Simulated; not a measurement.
Bi (hypothetical hcp structure (Mg type), P6_3/mmc) at seven volumes, PBEsol in a plane-wave PAW code, shape and atoms relaxed at each. One row is withheld.

```json
[
 {"V (Å³/atom)": "27.460", "P (GPa)": "7.06"},
 {"V (Å³/atom)": "28.365", "P (GPa)": "4.28"},
 {"V (Å³/atom)": "29.270", "P (GPa)": "?"},
 {"V (Å³/atom)": "30.176", "P (GPa)": "0.00"},
 {"V (Å³/atom)": "31.081", "P (GPa)": "-1.64"},
 {"V (Å³/atom)": "31.986", "P (GPa)": "-3.04"},
 {"V (Å³/atom)": "32.891", "P (GPa)": "-4.21"}
]
```

Fit the shown pressures and predict the withheld one.

P = (3/2)B₀(x^(7/2) − x^(5/2))[1 + (3/4)(B′ − 4)(x − 1)] with x = (V₀/V)^(2/3). Least squares on the six rows gives V₀ = 30.176 Å³/atom, B₀ = 59.8 GPa, B′ = 4.72. At V = 29.270, x = 1.0205 and P = 1.96 GPa. The run itself gave 1.95 GPa.

The workflow started from an entry of the Crystallography Open Database (COD, 298 K), which files this formula under 2 space groups. It is not the phase usual at ambient conditions (space group No. 166). The cell was relaxed with PBEsol under the symmetry of its start; whether a distortion lowers the energy is not shown. The volume moved by -72 % from the start of the relaxation. The filed cell has the size of ordinary rhombohedral bismuth's hexagonal cell, which holds six atoms, but was filled with only two, on hcp sites. The collapse comes from that faulty entry, and the hcp crystal here is hypothetical. Spin–orbit coupling is left out wherever it is not named.

Potentials: the later of the program's two PAW sets.
